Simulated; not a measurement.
A starting guess for Cu:

```yaml
crystal:
  lattice:
    - [0.00000, 1.80746, 1.80746]
    - [1.80746, 0.00000, 1.80746]
    - [1.80746, 1.80746, 0.00000]
  atoms:
    - { symbol: Cu, position: [0.00000, 0.00000, 0.00000] }
```

Task: What pressure does DFT-LDA with PAW potentials find here?

Result: -12.4 GPa.

Task: Cell and atoms are relaxed under the start's symmetry. What changes?

Result: The volume shrinks by 7.7 % and the energy changes by -38 meV/atom; space group Fm-3m. Structure at the end of this first relaxation, on a 16×16×16 k-mesh:
```yaml
crystal:
  lattice:
    - [0.00000, 1.75953, 1.75953]
    - [1.75953, 0.00000, 1.75953]
    - [1.75953, 1.75953, 0.00000]
  atoms:
    - { symbol: Cu, position: [0.00000, 0.00000, 0.00000] }
```

Symmetry was held in the LDA relaxation. No spin polarisation was allowed.

Potentials: the later of the program's two PAW sets.
